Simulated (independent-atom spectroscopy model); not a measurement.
X-ray reflectivity of WSe₂ / Si

Model calculation of the specular X-ray reflectivity by Parratt recursion with Névot-Croce roughness and Henke factors; no beam divergence or background; θ is the grazing angle of incidence, not 2θ. Photon energy 8047.8 eV; layers from the top.

| layer | density (g/cm³) | thickness (nm) | roughness of its top (nm) |
| --- | --- | --- | --- |
| WSe₂ | 9.31 | 11.9 | 0.97 |
| Si | 2.33 | substrate | 0.85 |

```
θ (°)  log₁₀ R
  0.1    -0.01
 0.15    -0.02
  0.2    -0.03
 0.25    -0.05
  0.3    -0.09
 0.35    -0.15
  0.4    -0.31
 0.45    -0.68
  0.5    -1.46
 0.55    -2.49
  0.6    -1.86
 0.65    -1.76
  0.7    -1.94
 0.75    -2.33
  0.8    -3.08
 0.85    -4.02
  0.9    -3.19
 0.95    -2.96
    1    -3.00
 1.05    -3.23
  1.1    -3.68
 1.15    -4.58
  1.2    -5.17
 1.25    -4.30
  1.3    -4.11
 1.35    -4.16
  1.4    -4.39
 1.45    -4.82
  1.5    -5.67
 1.55    -6.59
  1.6    -5.54
 1.65    -5.32
  1.7    -5.35
 1.75    -5.56
  1.8    -5.95
 1.85    -6.62
  1.9    -7.51
 1.95    -6.88
    2    -6.63
 2.05    -6.64
  2.1    -6.82
 2.15    -7.15
  2.2    -7.67
 2.25    -8.29
  2.3    -8.23
 2.35    -8.03
  2.4    -8.03
 2.45    -8.18
  2.5    -8.47
 2.55    -8.88
```

The reflectivity stays below one half from 0.4° on. Away from its ends the grid shows 6 minima deeper than 0.02 in log₁₀ R, and log₁₀ R is -8.9 at 2.55°.
